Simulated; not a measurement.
**Al₂N: a bulk modulus from differences**

It was reached by relaxing an invented guess, and it needn't be the stable form of this composition.

These are results of DFT PBE, scalar-relativistic, plane waves, PAW, not measurements. Cutoff 420 eV, Γ-centred 12×12×2 mesh (12-atom cell), Gaussian smearing of 0.10 eV, no spin polarisation.

```cif
data_structure
_symmetry_space_group_name_H-M 'P3m1'
_symmetry_Int_Tables_number 156
_cell_length_a 3.0740
_cell_length_b 3.0740
_cell_length_c 19.2829
_cell_angle_alpha 90.000
_cell_angle_beta 90.000
_cell_angle_gamma 120.000
_cell_volume 157.81
loop_
_atom_site_label
_atom_site_type_symbol
_atom_site_symmetry_multiplicity
_atom_site_Wyckoff_symbol
_atom_site_fract_x
_atom_site_fract_y
_atom_site_fract_z
_atom_site_occupancy
Al1 Al 1 c 0.66667 0.33333 0.52384 1
Al2 Al 1 a 0.00000 0.00000 0.12725 1
Al3 Al 1 a 0.00000 0.00000 0.39031 1
Al4 Al 1 c 0.66667 0.33333 0.25878 1
Al5 Al 1 c 0.66667 0.33333 0.99520 1
Al6 Al 1 b 0.33333 0.66667 0.65080 1
Al7 Al 1 a 0.00000 0.00000 0.76504 1
Al8 Al 1 b 0.33333 0.66667 0.88374 1
N1 N 1 a 0.00000 0.00000 0.48906 1
N2 N 1 c 0.66667 0.33333 0.09500 1
N3 N 1 c 0.66667 0.33333 0.35744 1
N4 N 1 a 0.00000 0.00000 0.22594 1
```

The cell was set to several volumes, with shape and atoms relaxed at each where symmetry leaves them free. Pressure is positive in compression, and energies count from the lowest row. No row has a gap on its mesh.

```tsv
row	V (Å³/atom)	P (GPa)	ΔE (meV/atom)
1	11.572	19.88	87.3
2	11.967	13.65	46.2
3	12.361	?	?
4	12.756	3.79	4.5
5	13.150	0.00	0.0
6	13.545	-3.19	4.0
7	13.939	-5.92	15.3
8	14.466	-8.88	39.8
```

Problem. Find B = −V·ΔP/ΔV from rows 4 and 6 and from rows 1 and 2, and from the two its slope B′ and its value B0 at zero pressure.

Solution. Rows 4 and 6 give −(12.756 + 13.545)/2 × (-3.19 − (3.79))/(13.545 − 12.756) = 116.3 GPa at a mean pressure of 0.30 GPa. Rows 1 and 2 give −(11.572 + 11.967)/2 × (13.65 − (19.88))/(11.967 − 11.572) = 185.6 GPa at a mean pressure of 16.77 GPa. So B′ = (185.6 − 116.3)/(16.77 − (0.30)) = 4.21 and B0 = 116.3 − 4.21 × (0.30) = 115.0 GPa. A third-order Birch–Murnaghan fit to all the energies gives B0 = 116.2 GPa and B′ = 4.6.

Problem. Estimate the pressure and energy of row 3.

Solution. From row 5, V0 = 13.150 × (1 + (0.00)/115.0) = 13.150 Å³/atom. Murnaghan's form P = (B0/B′)·[(V0/V)^B′ − 1] gives (115.0/4.21) × [(13.150/12.361)^4.21 − 1] = 8.13 GPa; the computed pressure is 8.32 GPa, so the estimate is off by -0.19 GPa. The work of compression from row 4, with the mean of the two pressures, gives ΔE = 4.5 + (8.13 + 3.79)/2 × (12.756 − 12.361)/160.2 × 1000 = 19.2 meV/atom (1 eV/Å³ = 160.2 GPa); the computed value is 19.3 meV/atom.

All volumes keep the k mesh of the relaxed cell. A later test with randomly moved atoms came back to the same energy, though modes that don't fit the test's cell weren't probed.

Wall times with 12 atoms in the input, where recorded: PBE cell relaxation (2 runs), 26 s to 2.6 min each; PBE fixed-volume relaxation (7 runs), 1.7 to 2.4 min each. They ran on one thread of Intel Xeon at 2.7 GHz. Launch command: `dft run input.yaml --threads 1 --pin off --max-ram 2560MiB --backend cpu --events-out ev --progress --plain --runs-dir out`. Each time covers all that its run computed. The hosts were shared, so the times are rough. The program was a development build.
